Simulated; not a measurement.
Given:

TiAl2:
```
CELL_PARAMETERS angstrom
      0.00000     4.05662     4.63996
      2.58628     0.00000     4.63996
      2.58628     4.05662     0.00000
ATOMIC_POSITIONS crystal
  Al 0.08384 0.41616 0.08384
  Al 0.41616 0.08384 0.41616
  Al 0.16616 0.83384 0.16616
  Al 0.83384 0.16616 0.83384
  Ti 0.75000 0.75000 0.75000
  Ti 0.50000 0.50000 0.50000
```

This is the PBEsol-relaxed structure.

Problem. All from the unnamed program at the PBEsol level (PAW), unless another level is named. Estimate the formation energy from the elements (no fitted shifts).

Solution. -0.16 eV/atom.

Problem. Next, the density of states at the Fermi level?

Solution. 0.97 states/eV per atom (mean over ±0.08 eV).

Space group Fddd. The start of the workflow was typed in or built on a structure type; neither database checked (COD, Materials Project) lists it. COD files the formula under space group No. 65. Its standing as an ambient phase is unchecked. Symmetry was held in the PBEsol relaxation. At this level the phase is dynamically unstable (imaginary phonons). No spin polarisation was allowed. The references are the lowest solids computed at this level, not always the standard phases.

Potentials: the earlier of the program's two PAW sets. The files were generated under PBE; for other functionals the program regenerates the frozen cores, and for LDA and PBEsol the local potential too.
